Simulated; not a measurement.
BN:
```yaml
crystal:
  lattice:
    - [4.51963, 0.00000, 0.00000]
    - [0.00000, 7.62110, 0.00000]
    - [0.00000, 0.00000, 26.00000]
  atoms:
    - { symbol: B, position: [0.85863, 0.59475, 0.50000] }
    - { symbol: N, position: [0.68029, 0.75000, 0.50000] }
    - { symbol: B, position: [0.85863, 0.90525, 0.50000] }
    - { symbol: N, position: [0.18415, 0.90631, 0.50000] }
    - { symbol: B, position: [0.35861, 0.75000, 0.50000] }
    - { symbol: N, position: [0.18415, 0.59369, 0.50000] }
    - { symbol: N, position: [0.81585, 0.09369, 0.50000] }
    - { symbol: B, position: [0.64139, 0.25000, 0.50000] }
    - { symbol: N, position: [0.81585, 0.40631, 0.50000] }
    - { symbol: B, position: [0.14137, 0.40525, 0.50000] }
    - { symbol: N, position: [0.31971, 0.25000, 0.50000] }
    - { symbol: B, position: [0.14137, 0.09475, 0.50000] }
```
Free-standing layer in the xy plane with vacuum along z and no interaction between images.

In-plane strain on the r²SCAN+D4-relaxed layer, atoms relaxed; r²SCAN+D4 (plane waves, PAW). Band edges on the k-mesh, from the upper vacuum level. Strained cells keep their symmetry and size, so buckling under compression is not allowed; words on stability below refer to the unstrained layer.

| strain x / y (%) | ΔE (meV/atom) | tension xx (N/m) | tension yy (N/m) | VBM (eV) | CBM (eV) |
|---|---|---|---|---|---|
| -4 / -4 | 101.3 | -13.62 | -17.36 | -5.55 | -1.57 |
| -2 / -2 | 24.1 | -6.21 | -7.84 | -5.62 | -1.71 |
| -1 / 0 | 1.9 | -2.09 | -0.81 | -5.68 | -1.79 |
| 0 / -1 | (withheld) | (withheld) | (withheld) | (withheld) | (withheld) |
| 0 / 0 | 0.0 | 0.00 | 0.00 | -5.69 | -1.84 |
| 0 / 1 | 2.4 | 0.75 | 2.70 | -5.71 | -1.86 |
| 1 / 0 | 1.8 | 2.02 | 0.75 | -5.69 | -1.90 |
| 2 / 2 | (withheld) | (withheld) | (withheld) | (withheld) | (withheld) |
| 4 / 4 | 82.8 | 9.44 | 11.64 | -5.82 | -2.12 |

Problem. Complete the blanks.

Solution. 
- 0 / -1, ΔE (meV/atom): 2.5
- 0 / -1, tension xx (N/m): -0.81
- 0 / -1, tension yy (N/m): -2.85
- 0 / -1, VBM (eV): -5.66
- 0 / -1, CBM (eV): -1.83
- 2 / 2, ΔE (meV/atom): 21.8
- 2 / 2, tension xx (N/m): 5.18
- 2 / 2, tension yy (N/m): 6.43
- 2 / 2, VBM (eV): -5.75
- 2 / 2, CBM (eV): -1.98

Space group Pmma (biphenylene network-type). The layer was typed in or built on a layer type; whether it exists free-standing was not checked. It is flat by the symmetry kept. The cell was relaxed with r²SCAN+D4 under the symmetry of its start; whether a distortion lowers the energy is not shown.

Potentials: the later of the program's two PAW sets.

Edges and masses are those of Kohn–Sham bands, whose gap is no quasiparticle gap.
